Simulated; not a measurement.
Polymorphs of CuI, each relaxed with r²SCAN+D4 in a plane-wave PAW code:

A: P4/nmm
a = b = 4.0703 Å, c = 6.4013 Å, α = β = γ = 90.00°

```
atom  site  symmetry       x       y       z
----  ----  --------  ------  ------  ------
Cu      2b      -4m2  0.5000  0.5000  0.5000
I       2c       4mm  0.0000  0.5000  0.2364
```

B: P6_422
a = b = 4.190 Å, c = 9.720 Å, α = β = 90.00°, γ = 120.00°

```
atom  site  symmetry       x       y       z
----  ----  --------  ------  ------  ------
Cu      3d       222  0.5000  0.0000  0.5000
I       3c       222  0.5000  0.0000  0.0000
```

Q: Put the candidates in order of energy per atom at 0 K, lowest first, for r²SCAN+D4.

A: A (+0 meV/atom), B (+97 meV/atom)

Q: Give each one's gap.

A: A 2.08 eV; B 1.18 eV.

Built on a structure type that need not be the filed one of that space group: B. Typed or built starts, not in the databases checked: A. Not the usual ambient phase: A; B. Began spin-polarised and lost the moments: A; B. All cells were relaxed under the symmetry of their starts (and spin orders); stability against distortions was not tested throughout. Scalar-relativistic: spin–orbit coupling is off unless named, which matters more the heavier the elements.

Energies hold the estimated change up to a 700 eV cutoff; steps of a few meV lie near the error of the meshes.

Potentials: the earlier of the program's two PAW sets.
